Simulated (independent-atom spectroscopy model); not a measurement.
X-ray reflectivity of AlN / Si

Model calculation of the specular X-ray reflectivity by Parratt recursion with Névot-Croce roughness and Henke factors; no beam divergence or background; θ is the grazing angle of incidence, not 2θ. Photon energy 10000 eV; layers from the top.

```csv
layer,density (g/cm³),thickness (nm),roughness of its top (nm)
AlN,2.97,4.85,0.45
Si,2.33,substrate,0.79
```

```
θ (°)  log₁₀ R
  0.1    -0.01
 0.15    -0.01
  0.2    -0.69
 0.25    -1.24
  0.3    -1.61
 0.35    -1.90
  0.4    -2.17
 0.45    -2.43
  0.5    -2.68
 0.55    -2.93
  0.6    -3.17
 0.65    -3.40
  0.7    -3.60
 0.75    -3.75
  0.8    -3.87
 0.85    -3.96
  0.9    -4.04
 0.95    -4.12
    1    -4.20
 1.05    -4.30
  1.1    -4.41
 1.15    -4.52
  1.2    -4.65
 1.25    -4.78
  1.3    -4.91
 1.35    -5.03
  1.4    -5.15
 1.45    -5.26
  1.5    -5.35
 1.55    -5.44
  1.6    -5.53
 1.65    -5.61
  1.7    -5.70
 1.75    -5.79
  1.8    -5.88
 1.85    -5.98
  1.9    -6.09
 1.95    -6.19
    2    -6.29
 2.05    -6.40
  2.1    -6.50
 2.15    -6.60
  2.2    -6.70
 2.25    -6.80
  2.3    -6.90
 2.35    -7.00
  2.4    -7.10
 2.45    -7.20
  2.5    -7.30
 2.55    -7.41
```

The reflectivity stays below one half from 0.2° on. Away from its ends the grid shows no minima deeper than 0.02 in log₁₀ R, and log₁₀ R is -7.4 at 2.55°.
